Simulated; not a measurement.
AlNi3B:
```yaml
crystal:
  lattice:
    - [3.77059, 0.00000, 0.00000]
    - [0.00000, 3.77059, 0.00000]
    - [0.00000, 0.00000, 3.77059]
  atoms:
    - { symbol: Al, position: [0.00000, 0.00000, 0.00000] }
    - { symbol: Ni, position: [0.00000, 0.50000, 0.50000] }
    - { symbol: Ni, position: [0.50000, 0.00000, 0.50000] }
    - { symbol: Ni, position: [0.50000, 0.50000, 0.00000] }
    - { symbol: B, position: [0.50000, 0.50000, 0.50000] }
```

Relaxed with r²SCAN.

Map the electron localisation function on the plane through (0.000, 0.000, 0.000) spanned by u = [1, 0, 0] and v = [0, 1, 1] in lattice vectors, from the unnamed program at the r²SCAN level (PAW).

x is the fraction of u, y of v (the angle between them is 90°; rows are the nearest grid lines); atoms in the plane: Al at (0.00, 0.00), Ni at (0.00, 0.50), B at (0.50, 0.50).
```
|#:  -==--::--==-  :#|
|.  .-==--::--==-.  .|
|   :=+=--::--=+=:   |
|--=++==-::::-==++=--|
|+++++=--::::--=+++++|
|+====----::----====+|
|--------------------|
|::::--========--::::|
|....:-++****++-:....|
|+=:..-**+==+**-..:=+|
|@%=::-*+:  :+*-::=%@|
|@@#-:-*=    =*-:-#@@|
|@@#-:-*=    =*-:-#@@|
|@%=::-*+:  :+*-::=%@|
|+=:..-**+==+**-..:=+|
|....:-++****++-:....|
|::::--========--::::|
|--------------------|
|+====----::----====+|
|+++++=--::::--=+++++|
|--=++==-::::-==++=--|
|   :=+=--::--=+=:   |
|.  .-==--::--==-.  .|
|#:  -==--::--==-  :#|
```
Scale: ten equal steps from 0.004 (start of ' ') to 0.984 (end of '@'), in the order ' .:-=+*#%@'; x runs from 0.000 to 1.00, y from 0.000 (bottom) to 1.00 (top).

The density is the valence pseudo-density with augmentation charge, so density and ELF within about 1 Å of a nucleus are not all-electron values.

Space group Pm-3m (anti-perovskite). The start of the workflow was typed in or built on a structure type; neither database checked (COD, Materials Project) lists it. Whether it is the stable phase at ambient conditions was not checked. The cell was relaxed with r²SCAN under the symmetry of its start; whether a distortion lowers the energy is not shown. The workflow began spin-polarised and lost its moments.

Potentials: the earlier of the program's two PAW sets. The files were generated under PBE; for other functionals the program regenerates the frozen cores, and for LDA and PBEsol the local potential too.
